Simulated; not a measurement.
Input file:

```yaml
crystal:
  lattice:
    - [-2.1720455807, 2.1720455807, 4.4209676896]
    - [2.1720455807, -2.1720455807, 4.4209676896]
    - [2.1720455807, 2.1720455807, -4.4209676896]
  atoms:
    - { symbol: Al, position: [0.0, 0.0, 0.0] }
    - { symbol: Cd, position: [0.75, 0.25, 0.5] }
    - { symbol: Cd, position: [0.25, 0.75, 0.5] }
    - { symbol: Cd, position: [0.5, 0.5, 0.0] }
basis:
  ecutwfc: 420
kpoints:
  mp_grid: { grid: [14, 14, 14] }
hamiltonian:
  xc: pbesol
scf:
  occupations: { method: gaussian, width: 0.1 }
output:
  forces: true
  stress: true
  eigenvalues: true
```

It can be run as
```bash
dft run input.yaml --threads 1 --pin off --backend cpu --events-out ev --progress --plain --runs-dir out  # memory cap (--max-ram) not shown
```

Computed with DFT PBEsol, scalar-relativistic, plane waves, PAW.

Abridged output (final results; tables in files aren't shown):

```
SCF 1 converged in 6 iterations: F = -25076.342208 eV  dr2 = 5.89e-8
SCF converged after 6 iterations
Free energy (F): -25076.342208 eV
Harris-Foulkes:  -25076.342208 eV  (|F-HF|=2.57e-8)
Internal energy: -25076.335695 eV  (E = F + TS)
E sigma→0 (E₀):  -25076.338952 eV
Entropy (-TS):   -0.006513 eV (-1.628 meV/atom)
Fermi energy:    12.734159 eV
--- Per-component energies (eV) ---
  E_band       = -1262.953957
  E_kinetic    = 1534.842654
  E_local      = -10107.446967  (includes V_loc(G=0)·N_el)
  E_nonlocal   = 115.950047
  E_hartree    = 4751.241326
  E_xc         = -566.043481
  E_vxc        = -692.699524  (∫ρ·V_xc dr)
  E_paw        = -12491.992893  (= ΣΔE_a)
  E_vpaw       = -1616.090820  (= ΣTr[D̂ρ^β])
  E_aug_tail   = 0.000033  (compensation charges beyond the density's cutoff)
  E_ewald      = -8313.931434
  E_core_change = 1.045018  (= ΣΔE_core)
  E_smearing   = -0.006513  (= −TS)
--- Forces (eV/Å), atoms counted from 1 ---
  atom   1  Al     0.00000000     0.00000000     0.00000000
  atom   2  Cd     0.00000000     0.00000000     0.00000000
  atom   3  Cd     0.00000000     0.00000000     0.00000000
  atom   4  Cd     0.00000000     0.00000000     0.00000000
--- Stress (GPa, compression-positive) ---
       -1.844239       0.000000       0.000000
        0.000000      -1.844239       0.000000
        0.000000       0.000000      -2.425749
  P = ⅓ Tr σ = -2.0381 GPa (-20.381 kbar)
--- Band table (eV; the first three rows and the last of 244) ---
  k-point 0: bands = ["-90.0823", "-90.0793", "-90.0783", "-51.1750", "-51.1730", "-51.1730", "-51.1611", "-51.1611", "-51.1521", "-51.1477", "-51.1477", "-51.1452", "3.1553", "3.2324", "3.3290", "3.4677", "3.6189", "3.6189", "3.6506", "3.6506", "3.7928", "4.0115", "4.1439", "4.2177", "4.3732", "4.3813", "4.3813", "4.6845", "11.1922", "12.9630", "13.8203", "13.8203", "13.9109", "14.2439", "14.2439", "15.1556", "15.3866", "16.1355"]
  k-point 1: bands = ["-90.0822", "-90.0793", "-90.0784", "-51.1761", "-51.1718", "-51.1717", "-51.1615", "-51.1613", "-51.1519", "-51.1487", "-51.1474", "-51.1454", "3.1773", "3.2558", "3.3524", "3.5527", "3.5978", "3.6321", "3.6490", "3.6554", "3.8120", "4.0192", "4.1457", "4.2048", "4.3447", "4.3548", "4.3693", "4.6499", "11.3198", "12.6091", "13.2523", "13.3949", "13.5010", "13.6834", "14.9191", "16.0323", "16.1241", "16.8045"]
  k-point 2: bands = ["-90.0820", "-90.0793", "-90.0785", "-51.1776", "-51.1696", "-51.1685", "-51.1626", "-51.1619", "-51.1516", "-51.1514", "-51.1467", "-51.1460", "3.2184", "3.3357", "3.4135", "3.5294", "3.6423", "3.6635", "3.6737", "3.7943", "3.8736", "4.0659", "4.1566", "4.1636", "4.2488", "4.3040", "4.3144", "4.5830", "11.6859", "11.9333", "12.3545", "12.6545", "12.7662", "13.4723", "16.0981", "16.4993", "17.1532", "17.6321"]
  k-point 243: bands = ["-90.0808", "-90.0808", "-90.0783", "-51.1764", "-51.1764", "-51.1645", "-51.1558", "-51.1545", "-51.1545", "-51.1520", "-51.1508", "-51.1508", "3.0392", "3.2214", "3.2214", "3.2435", "3.4533", "3.5263", "3.9166", "4.0514", "4.1177", "4.1177", "4.3472", "4.4732", "4.4732", "4.5037", "4.6842", "5.5783", "5.8959", "11.4215", "11.4215", "13.2983", "13.7503", "17.8935", "18.5907", "18.5907", "19.6844", "20.8645"]
```

The calculation finished and met its thresholds.

The PBEsol single point behind this (4 atoms in its input) needed 66 s of wall time on one thread (processor not recorded). The program was a development build.
